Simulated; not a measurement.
Input and command of a calculation (plane waves; scalar-relativistic PAW potentials unless the input names others):

```yaml
crystal:
  lattice:
    - [3.7734965355, 0.0, 0.0]
    - [-1.8867482678, 3.2679438608, 0.0]
    - [0.0, 0.0, 6.1818112859]
  atoms:
    - { symbol: Pb, position: [0.3333333333, 0.6666666667, 0.4997246039] }
    - { symbol: Pb, position: [0.6666666667, 0.3333333333, 0.9997246039] }
    - { symbol: C, position: [0.3333333333, 0.6666666667, 0.8752753961] }
    - { symbol: C, position: [0.6666666667, 0.3333333333, 0.3752753961] }
basis:
  ecutwfc: 420
kpoints:
  mp_grid: { grid: [12, 12, 8] }
hamiltonian:
  xc: pbe
scf:
  occupations: { method: gaussian, width: 0.1 }
  convergence: { dr2_threshold: 1.0e-16 }
  max_iter: 75
output:
  forces: true
  eigenvalues: true
  stress: true
relax:
  adjacent_minimum: "off"
  f_tol: 0.01
  max_steps: 60
  cell: { stress_tol: 0.1 }
```

```bash
dft run input.yaml --threads 2 --pin off --max-ram 5120MiB --backend cpu --events-out ev --progress --plain --runs-dir out
```

Abridged log:
```
The last accepted step is kept in <dir> (removed where the run ends without a failure and the disk answers)
Pseudopotentials: kind: paw
Pseudopotential: Pb, paw, valence charge 14, recommended cutoff 420 eV (normal)
Pseudopotential: C, paw, valence charge 4, recommended cutoff 420 eV (normal)
Functional definition: PBE
Crystal: 4 atoms, lattice volume = 76.231 Å³
Basis set: ecut = 420 eV, 1509 PW (Γ), exchange–correlation on 54×54×90 points (8 copies of the dense FFT grid, shifted against one another)
Bands: 22, of which v1, the nominal top of the filled ones, is band 18 counted from 1 (17 counted from 0)
Symmetry: 12 space group operations
Space group: P63mc (ITA 186), of the structure as read, at distance tolerance 4.2e-5 Å
k-points: 95 of 1152 (time reversal used)
Initial density: superposition of atomic densities (neutral atoms: chi_scale 0, normalization atom), corrected by the library's trained network
Initial wavefunctions: pseudopotential atomic-orbital guess
Functional: x = pbe(κ = 0.804, μ = 0.21951497), c = pbe(β = 0.06672455)
SCF iter   1: F=—  HF=-24308.754283 eV  |F-HF|=—  |Δ(HF+E_count)|=         —  Δρ=2.14e-3  dr2=2.10e-3  ethr=1.77e-3  ⟨swp⟩=6.0  Hψ=10419  notcnv=0
SCF iter   2: F=—  HF=-24308.752077 eV  |F-HF|=—  |Δ(HF+E_count)|=   2.21e-3  Δρ=1.15e-3  dr2=5.61e-4  ethr=5.84e-6  ⟨swp⟩=2.0  Hψ=4573  notcnv=0
SCF iter   3: F=—  HF=-24308.752492 eV  |F-HF|=—  |Δ(HF+E_count)|=   4.15e-4  Δρ=4.31e-4  dr2=9.59e-5  ethr=1.56e-6  ⟨swp⟩=2.5  Hψ=2751  notcnv=0
SCF iter   4: F=—  HF=-24308.752637 eV  |F-HF|=—  |Δ(HF+E_count)|=   1.45e-4  Δρ=1.04e-4  dr2=6.66e-6  ethr=2.66e-7  ⟨swp⟩=2.3  Hψ=3369  notcnv=0
SCF iter   5: F=—  HF=-24308.752648 eV  |F-HF|=—  |Δ(HF+E_count)|=   1.07e-5  Δρ=1.16e-5  dr2=1.25e-7  ethr=1.85e-8  ⟨swp⟩=2.1  Hψ=2923  notcnv=0
SCF iter   6: F=—  HF=-24308.752645 eV  |F-HF|=—  |Δ(HF+E_count)|=   2.58e-6  Δρ=4.65e-6  dr2=1.36e-8  ethr=3.46e-10  ⟨swp⟩=2.0  Hψ=3799  notcnv=0
SCF iter   7: F=—  HF=-24308.752645 eV  |F-HF|=—  |Δ(HF+E_count)|=   5.72e-9  Δρ=1.10e-6  dr2=1.20e-9  ethr=3.79e-11  ⟨swp⟩=3.0  Hψ=4177  notcnv=0
SCF iter   8: F=—  HF=-24308.752645 eV  |F-HF|=—  |Δ(HF+E_count)|=  3.46e-10  Δρ=1.68e-7  dr2=2.72e-11  ethr=3.34e-12  ⟨swp⟩=2.1  Hψ=2979  notcnv=0
   ...
SCF iter   3: F=—  HF=-24308.752697 eV  |F-HF|=—  |Δ(HF+E_count)|=  5.09e-10  Δρ=1.31e-6  dr2=2.34e-10  ethr=5.29e-12  ⟨swp⟩=2.0  Hψ=2737  notcnv=0
SCF iter   4: F=—  HF=-24308.752697 eV  |F-HF|=—  |Δ(HF+E_count)|=  6.69e-10  Δρ=4.67e-7  dr2=2.18e-10  ethr=6.49e-13 (applied; sched 1.00e-12)  ⟨swp⟩=3.3  Hψ=4456  notcnv=0
SCF iter   5: F=—  HF=-24308.752697 eV  |F-HF|=—  |Δ(HF+E_count)|=  4.37e-11  Δρ=1.91e-7  dr2=3.54e-11  ethr=6.04e-13 (applied; sched 1.00e-12)  ⟨swp⟩=2.0  Hψ=2461  notcnv=0
SCF iter   6: F=—  HF=-24308.752697 eV  |F-HF|=—  |Δ(HF+E_count)|=  3.64e-12  Δρ=5.07e-8  dr2=2.35e-12  ethr=9.84e-14 (applied; sched 1.00e-12)  ⟨swp⟩=2.1  Hψ=2767  notcnv=0
SCF iter   7: F=—  HF=-24308.752697 eV  |F-HF|=—  |Δ(HF+E_count)|=  1.46e-11  Δρ=2.26e-8  dr2=4.24e-13  ethr=6.53e-15 (applied; sched 1.00e-12)  ⟨swp⟩=2.0  Hψ=2685  notcnv=0
SCF iter   8: F=—  HF=-24308.752697 eV  |F-HF|=—  |Δ(HF+E_count)|=    0.00e0  Δρ=4.42e-9  dr2=1.77e-14  ethr=1.18e-15 (applied; sched 1.00e-12)  ⟨swp⟩=2.1  Hψ=2715  notcnv=0
SCF iter   9: F=—  HF=-24308.752697 eV  |F-HF|=—  |Δ(HF+E_count)|=  3.64e-12  Δρ=2.51e-9  dr2=5.35e-15  ethr=4.92e-17 (applied; sched 1.00e-12)  ⟨swp⟩=2.0  Hψ=2624  notcnv=0
SCF iter  10: F=-24308.752697 eV  HF=-24308.752697 eV  |F-HF|=7.28e-12  |Δ(HF+E_count)|=  1.09e-11  Δρ=9.26e-11  dr2=6.78e-18  ethr=1.00e-12  ⟨swp⟩=2.0  Hψ=7155  notcnv=0
SCF 3 converged in 10 iterations: F = -24308.752697 eV  dr2 = 6.78e-18
SCF converged after 10 iterations
Free energy (F): -24308.752697 eV
Harris-Foulkes:  -24308.752697 eV  (|F-HF|=7.28e-12)
Internal energy: -24308.752407 eV  (E = F + TS)
E sigma→0 (E₀):  -24308.752552 eV
Entropy (-TS):   -0.000290 eV (-0.073 meV/atom)
Fermi energy:    10.061923 eV
--- Forces (eV/Å), atoms counted from 1 ---
  atom   1  Pb     0.00000000     0.00000000    -0.00000536
  atom   2  Pb     0.00000000     0.00000000    -0.00000536
  atom   3  C      0.00000000     0.00000000     0.00000534
  atom   4  C      0.00000000     0.00000000     0.00000534
--- Stress (GPa, compression-positive) ---
       -0.030072       0.000000       0.000000
        0.000000      -0.030072       0.000000
        0.000000       0.000000       0.000998
  P = ⅓ Tr σ = -0.0197 GPa (-0.197 kbar)
--- Relaxed structure (2 steps of the walk, 2 accepted, 1 SCFs on fresh bases) ---
  F+E_penalty+E_count = -24308.75269700 eV   max|allowed force component| = 5.346e-6 eV/Å   (the final SCF, on the basis selected at the relaxed cell)
  cell:  # Å, volume = 76.3177 Å³
    - [3.77485856, 0.0, 0.0]
    - [-1.88742928, 3.26912340, 0.0]
    - [0.0, 0.0, 6.18433822]
  atoms:
    - { symbol: Pb, position: [0.33333333, 0.66666666, 0.49957359] }
    - { symbol: Pb, position: [0.66666666, 0.33333333, 0.99957359] }
    - { symbol: C, position: [0.33333333, 0.66666666, 0.87542640] }
    - { symbol: C, position: [0.66666666, 0.33333333, 0.37542640] }
```

One setting here is needlessly strict: a threshold far tighter than needed (scf.convergence.dr2_threshold: not typed → 1e-16). It leaves the result as it was and can only cost iterations: the run converged in 34 SCF iterations over all its steps (reference: 15) with an energy at zero smearing within 0.01 meV/atom of the reference's, a relaxed volume of 19.08 Å³/atom, pressure -0.02 GPa, largest force 0.000 eV/Å, no gap on the mesh. A reference run from the same start on usual settings converged, and the end of its own relaxation has a relaxed volume of 19.08 Å³/atom, pressure -0.02 GPa, largest force 0.000 eV/Å, no gap on the mesh.

It took 37 s on 2 threads of Intel(R) Xeon(R) Platinum 8488C (Sapphire Rapids) (shared host), peak memory 0.47 GiB.